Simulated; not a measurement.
Here is the system:

IrO2:
```cif
data_Ir2O4
_chemical_formula_sum 'Ir2 O4'
_space_group_name_H-M_alt 'P42/mnm'
_space_group_IT_number 136
_space_group_name_Hall '-P 4n 2n'
_cell_length_a 4.48685
_cell_length_b 4.48685
_cell_length_c 3.16239
_cell_angle_alpha 90.000
_cell_angle_beta 90.000
_cell_angle_gamma 90.000
loop_
_atom_site_label
_atom_site_type_symbol
_atom_site_symmetry_multiplicity
_atom_site_Wyckoff_symbol
_atom_site_fract_x
_atom_site_fract_y
_atom_site_fract_z
_atom_site_occupancy
Ir1 Ir 2 a 0.00000 0.00000 0.00000 1
O1 O 4 f 0.30872 0.30872 0.00000 1
```

This is the r²SCAN-relaxed structure.

Task: All from plane-wave PAW r²SCAN, unless another level is named. Estimate the electronic character.

Result: metallic (no gap).

Task: And the density of states at the Fermi level?

Result: 0.48 states/eV per atom (mean over ±0.08 eV).

Task: Next, the gap with spin–orbit coupling?

Result: none (metallic).

Space group P4_2/mnm (rutile). The r²SCAN relaxation kept the symmetry of its start. The run is not spin-polarised. Spin–orbit coupling is left out wherever it is not named.

Potentials: the earlier of the program's two PAW sets. The files were generated under PBE; for other functionals the program regenerates the frozen cores, and for LDA and PBEsol the local potential too.
